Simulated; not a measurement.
**Question.** Te2Ru in space group Pnnm (No. 58; Te on 4g, Ru on 2a) is relaxed with DFT-r²SCAN with PAW potentials. What lattice parameters of the conventional cell result?

**Answer.** a = 5.334 Å, b = 6.441 Å, c = 4.039 Å.

**Question.** Give the free coordinates with the occupied sites.

**Answer.** In one choice of origin and axes:

```
atom  site  symmetry       x       y       z
----  ----  --------  ------  ------  ------
Te      4g       ..m  0.2196  0.3671  0.0000
Ru      2a     ..2/m  0.0000  0.0000  0.0000
```

**Question.** Is it a metal or does it have a gap at this level?

**Answer.** A gap of 0.52 eV, indirect.

The first step of the workflow began from a Materials Project structure, measured or hypothetical; the Crystallography Open Database files this formula in space group No. 58, but the cells were not matched. Whether it is the stable phase at ambient conditions was not checked. The cell was relaxed with r²SCAN under the symmetry of its start; whether a distortion lowers the energy is not shown. The run is not spin-polarised. Spin–orbit coupling is left out wherever it is not named.

Potentials: the later of the program's two PAW sets.
